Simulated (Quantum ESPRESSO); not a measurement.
Field gradients of CaBr2 from PBE PAW (JTH datasets; density from pw.x of a modified build of Quantum ESPRESSO, gradients reconstructed from it by a script). The input of pw.x:

```
&CONTROL
  calculation = 'scf'
  prefix = 'x'
  pseudo_dir = './pseudo'
  outdir = './out'
  tprnfor = .true.
/
&SYSTEM
  ibrav = 0
  nat = 6
  ntyp = 2
  ecutwfc = 40
  ecutrho = 160
  occupations = 'fixed'
  nbnd = 28
/
&ELECTRONS
  conv_thr = 1e-11
/
ATOMIC_SPECIES
Ca 40.078 Ca.GGA_PBE-JTH.UPF
Br 79.904 Br.GGA_PBE-JTH.UPF
CELL_PARAMETERS angstrom
    6.808120000000     0.000000000000     0.000000000000
    0.000000000000     6.808120000000     0.000000000000
    0.000000000000     0.000000000000     4.379870000000
ATOMIC_POSITIONS crystal
Ca     0.000000000000     0.000000000000     0.000000000000
Ca     0.500000000000     0.500000000000     0.500000000000
Br     0.798125509480     0.201874490520     0.500000000000
Br     0.201874490520     0.798125509480     0.500000000000
Br     0.298125509480     0.298125509480     0.000000000000
Br     0.701874490520     0.701874490520     0.000000000000
K_POINTS automatic
4 4 5 0 0 0
```
The cell was made here from a computed Materials Project entry: Br3 and its equivalents moved by 0.04 Å along (-0.71, 0.71, 0.00), space group kept. The parent is CaBr2 in P4₂/mnm; whether this form has been observed was not checked. Stability against distortions was not tested.

Vzz is the sum of three terms, each taken along its main axis: the smooth valence density, the ions (nucleus and frozen core) with the augmentation charges of all other spheres, and the all-electron minus smooth density in the atom's own sphere. The split hangs on the datasets.  Cores are frozen. Against all-electron runs on small test molecules, this scheme's |Vzz| missed by −5 % on Br. Ca had no test against all-electron runs.

```json
[
 {"site": "Ca (atoms 1, 2)", "smooth valence density": "0.043", "ions and other spheres": "-0.044", "own sphere": "___", "Vzz (a.u.)": "___"},
 {"site": "Br (atoms 3, 4, 5, 6)", "smooth valence density": "0.126", "ions and other spheres": "-0.157", "own sphere": "___", "Vzz (a.u.)": "___"}
]
```

Some entries are withheld; supply them.


- Ca (atoms 1, 2), own sphere: 0.063
- Ca (atoms 1, 2), Vzz (a.u.): 0.063
- Br (atoms 3, 4, 5, 6), own sphere: -1.237
- Br (atoms 3, 4, 5, 6), Vzz (a.u.): -1.267
